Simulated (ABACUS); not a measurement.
Consider a self-consistent single point of AlN (P2_1, 4 atoms in the cell; from Materials Project mp-661, changed as shown).

```yaml
crystal:
  lattice:
    - [3.12859, 0.00000, 0.00000]
    - [-1.57994, 2.73653, 0.00000]
    - [0.00000, 0.00000, 5.01696]
  atoms:
    - { symbol: Al, position: [0.66667, 0.33333, 0.49929] }
    - { symbol: Al, position: [0.33333, 0.66667, 0.99929] }
    - { symbol: N, position: [0.66667, 0.33333, 0.88071] }
    - { symbol: N, position: [0.33333, 0.66667, 0.38071] }
```

Level of theory: PBE, numerical atomic orbitals DZP (confined pseudo-atomic orbitals; energy shift 0.01 Ry), PseudoDojo 0.5 standard norm-conserving PBE (tails mended) pseudopotentials run with ABACUS.

ABACUS settings:

- basis: DZP numerical atomic orbitals, energy shift 0.01 Ry
- KPT: Gamma 6 6 4 0 0 0
- basis_type: lcao
- ecutwfc: 100 Ry
- smearing_method: fixed
- potentials: PseudoDojo 0.5 standard norm-conserving PBE (tails mended)
- symmetry: 1
- ks_solver: genelpa
- scf_nmax: 100
- scf_thr: 1.0e-07
- mixing_type: broyden

Results:

| Property | Value |
|---|---|
| Number of valence electrons | 16 |
| Number of bands | 18 |
| Number of k-points after the program's reduction | 60 |
| Size of the basis | 52 |
| Number of SCF iterations | 9 |
| Free energy E − TS | -695.4606 eV |
| Top of the valence band (on the code's own zero) | 6.94 eV |
| Gap on the k-point mesh | 4.07 eV |
| Pressure | 0.03 GPa |
| Largest force (vector length) | 0.133 eV/Å |

Forces (eV/Å):
```csv
atom,Fx,Fy,Fz
Al1,-0.051,-0.086,-0.064
Al2,0.051,0.086,-0.064
N3,-0.060,-0.100,0.064
N4,0.060,0.100,0.064
```

Stress (GPa, positive for compression):
```
 1.01   0.99   0.00
 0.99  -2.41   0.00
 0.00   0.00   1.50
```

The gap is read on the k-point mesh of the run and can differ from the gap over the whole zone at this level.

For comparison: a first run was changed to give this one (lattice vector b scaled by 1.01), and from it to this one the free energy stays essentially unchanged (within 1 meV/atom), the pressure goes from 1.97 to 0.03 GPa and the gap on the mesh goes from 4.170 to 4.068 eV.

The atom-centred basis is finite, which shifts total energies, pressures, gaps and forces against plane waves. The structure comes from a collection of computed structures, made at another level of theory; the collection holds predicted forms beside known ones.

Cost on one core: roughly 14 core-seconds.

The atomic orbitals were generated for these runs; they are not ABACUS's published sets and were checked against plane waves on a few crystals only.

“Tails mended”: in these copies of the files the far tail of each local potential was reset to the Coulomb form.
